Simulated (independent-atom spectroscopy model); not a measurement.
# X-ray reflectivity of Nb / MgO

Calculated: specular X-ray reflectivity by Parratt recursion with Névot-Croce roughness and Henke factors; no beam divergence or background; θ is the grazing angle of incidence, not 2θ. Photon energy 10000 eV; layers from the top.

```
layer  density (g/cm³)  thickness (nm)  roughness of its top (nm)
   Nb             7.98            7.73                       0.31
  MgO             3.58       substrate                       0.66
```

(θ (°), log₁₀ R): (0.100, -0.01), (0.150, -0.02), (0.200, -0.03), (0.250, -0.17), (0.300, -0.37), (0.350, -0.63), (0.400, -0.99), (0.450, -1.45), (0.500, -2.05), (0.550, -2.59), (0.600, -2.54), (0.650, -2.39), (0.700, -2.37), (0.750, -2.46), (0.800, -2.63), (0.850, -2.89), (0.900, -3.22), (0.950, -3.52), (1.000, -3.60), (1.050, -3.51), (1.100, -3.45), (1.150, -3.46), (1.200, -3.53), (1.250, -3.68), (1.300, -3.87), (1.350, -4.07), (1.400, -4.23), (1.450, -4.28), (1.500, -4.26), (1.550, -4.26), (1.600, -4.28), (1.650, -4.35), (1.700, -4.46), (1.750, -4.59), (1.800, -4.72), (1.850, -4.82), (1.900, -4.88), (1.950, -4.91), (2.000, -4.94), (2.050, -4.99), (2.100, -5.06), (2.150, -5.14), (2.200, -5.23), (2.250, -5.32), (2.300, -5.40), (2.350, -5.46), (2.400, -5.52), (2.450, -5.57), (2.500, -5.63), (2.550, -5.70), (2.600, -5.77), (2.650, -5.84), (2.700, -5.92), (2.750, -5.99), (2.800, -6.05), (2.850, -6.12), (2.900, -6.18), (2.950, -6.25), (3.000, -6.32), (3.050, -6.38)

The reflectivity stays below one half from 0.3° on. Away from its ends the grid shows 2 minima deeper than 0.02 in log₁₀ R, and log₁₀ R is -6.4 at 3.05°.
